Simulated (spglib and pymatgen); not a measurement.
Film: KZnF3, Pm-3m (No. 221), a = b = c = 4.0474 Å, α = β = γ = 90.00°.

Substrate: SrTiO3, Pm-3m (No. 221), a = b = c = 3.9127 Å, α = β = γ = 90.00°; face (110).

Problem. Find a small coincidence cell for low-index faces of KZnF3 on SrTiO3 (110), and its misfit.

Solution. One answer among several that fit: lattice matching after Zur and McGill, cells up to 250 Å², about 3 % in length and 1 % in angle, strain as put on the film; geometry alone, chemistry at the interface ignored.

| film face | film meshes | substrate meshes | area (Å²) | side 1 (Å) | side 2 (Å) | angle (°) | strain 1 (%) | strain 2 (%) |
|---|---|---|---|---|---|---|---|---|
| (001) | none | – | – | – | – | – | – | – |
| (110) | 8 | 9 | 194.9 | 11.74 | 16.60 | 90.0 | +2.5 | +2.5 |
| (111) | none | – | – | – | – | – | – | – |
| (211) | none | – | – | – | – | – | – | – |

SrTiO3: Coordinates from mp-5229 of the Materials Project (computed, not measured).

The structure is the DFT-relaxed one (GGA, GGA+U or r2SCAN) of Materials Project entry mp-5878. Worked out with spglib and pymatgen to 0.01 Å.
